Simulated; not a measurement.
**How far is this SnP4 from the hull?**

Method: DFT PBE, scalar-relativistic, plane waves, PAW. All cells share a 420 eV cutoff and Γ-centred k meshes spaced about 0.3 Å⁻¹ or finer (0.25 for metals, 2π included). No spin polarisation.

The zero of energy is the elements' standard structures at the same level; no fitted shifts are applied. The references include grey tin and black phosphorus.

Temperature and zero-point effects are left out. The reference form of P is held partly by dispersion forces, which this level lacks.

The competitors are the elements and 3 reference phases of this chemical system (from databases or known types: Sn4P3, SnP, SnP3), relaxed at the same level; other known phases may be missing.

The candidate was reached from: a cell proposed by chemical analogy.

```
Sn P
1.0
     4.40746    0.00000    0.00000
    -1.25816    5.42003    0.00000
    -1.80741   -2.37513    8.93806
Sn P
2 8
Direct
  0.89165 0.64370 0.80184
  0.10835 0.35630 0.19816
  0.56269 0.19485 0.98357
  0.77763 0.13459 0.78874
  0.64839 0.99863 0.41093
  0.35161 0.00137 0.58907
  0.43731 0.80515 0.01643
  0.22237 0.86541 0.21126
  0.22185 0.59091 0.59694
  0.77815 0.40909 0.40306
```

The lowest competing mixture at this composition:

```tsv
phase	space group	source	share of atoms	ΔE_f (eV/atom)
P	-	element	0.2000	-0.0005
SnP3	R-3m (No. 166)	Materials Project	0.8000	-0.040
```

The lowest database cell of P (-0.0005) lies slightly below the reference, hence the non-zero entry.

Task: What are the hull's energy here, the candidate's formation energy and its margin?

Result: The hull lies at -0.032 eV/atom, the weighted sum of the last column. The candidate has 0.012 eV/atom, which is 44 meV/atom above it. The candidate matches no cell in the subsets of the Crystallography Open Database and the Materials Project at hand. That margin is within the range where metastable phases are often made. Phonons aren't part of this comparison. It holds P–P nets (shortest 2.21 Å).
